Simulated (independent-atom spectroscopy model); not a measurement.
Simulated for a thin foil from relativistic binary-encounter-Bethe cross sections with tabulated yields, Coster-Kronig feeding and branching; no absorption or detector response. Only a fixed set of main lines is modelled (Kα, Kβ; from Sc Lℓ, Lη, Lα, Lβ1-4,6,15, Lγ1-3; from Gd Mα and Mβ, which are rough), and Siegbahn partners within 80 eV are merged at their weighted mean. Lines under 0.5 % are left out. Conditions: 60 keV beam, spectrum up to 20 keV.

Question: Which composition gives this spectrum?

```
energy (keV)  relative intensity
       1.645               100.0
       1.699                29.5
       1.740                29.9
       1.836                0.83
       6.960                 1.9
       7.893                41.5
       8.905                 3.2
       9.023                17.1
       9.163                 4.1
       9.346                 7.2
      10.516                 3.1
      10.866                 1.8
```

In this model the signal per atom, relative to the largest, is 1.00 for the peak at 1.645, 0.498 for the peak at 1.740.

A. Hf₅Si₃
B. HfSi
C. Hf₁₀Si
D. HfSi₂

Answer: A. Assignments: 1.645 Hf Mα1,2, 1.699 Hf Mβ, 1.740 Si Kα1,2, 1.836 Si Kβ1,3, 6.960 Hf Lℓ, 7.893 Hf Lα1,2, 8.905 Hf Lβ4, 9.023 Hf Lβ1, 9.163 Hf Lβ3, 9.346 Hf Lβ2,15, 10.516 Hf Lγ1, 10.866 Hf Lγ2,3. Intensity over signal per atom gives Hf 100.0/1.00 ≈ 100, Si 29.9/0.498 ≈ 60, in the ratio 5 : 3.
